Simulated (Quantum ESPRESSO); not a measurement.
**Electric field gradients in LiBH$_{4}$ (changed cell)**

```
CELL_PARAMETERS angstrom
      0.00000     2.88387     2.84104
      2.84104     0.00000     2.84104
      2.84104     2.88387     0.00000
ATOMIC_POSITIONS crystal
  Li 0.00000 0.00000 0.00000
  B  0.50000 0.50000 0.50000
  H  0.37791 0.37502 0.37791
  H  0.86917 0.37791 0.37502
  H  0.37502 0.37791 0.86917
  H  0.37791 0.86917 0.37791
```
The cell was made here from a computed Materials Project entry: strained by +1 % along the cube axis and by -0.5 % across it, atoms relaxed (PBE without dispersion, pw.x of a modified build of Quantum ESPRESSO, symmetry kept). The parent is LiBH4 in F-43m; whether this form has been observed was not checked. Stability against distortions was not tested.

Principal values are ordered |Vxx| ≤ |Vyy| ≤ |Vzz|, η = (Vxx − Vyy)/Vzz, and C_Q = eQVzz/h is given by its size. Cores are frozen. Against all-electron runs on small test molecules, this scheme's |Vzz| missed by −3 to +1 % on H.

Quadrupole moments taken as inputs (sizes, barn, from the tables of PySCF and pymatgen): ⁷Li 0.0401, ¹¹B 0.0406, ²H 0.00286.

Q: What do the calculations give at each independent site (field gradients by the PAW reconstruction of the field gradient on a scalar-relativistic PBE ground state (Quantum ESPRESSO, JTH datasets), 30 Ha, k-mesh 7×7×7 through Γ)?

A: 
```tsv
site	site symmetry	Vzz (a.u.)	η_Q	∣C_Q∣ (MHz)
Li (atom 1)	-4m2	under 0.02	–	under 0.19 (⁷Li)
B (atom 2)	-4m2	under 0.02	–	under 0.19 (¹¹B)
H (atoms 3, 4, 5, 6)	m	0.184	0.01	0.12 (²H)
```
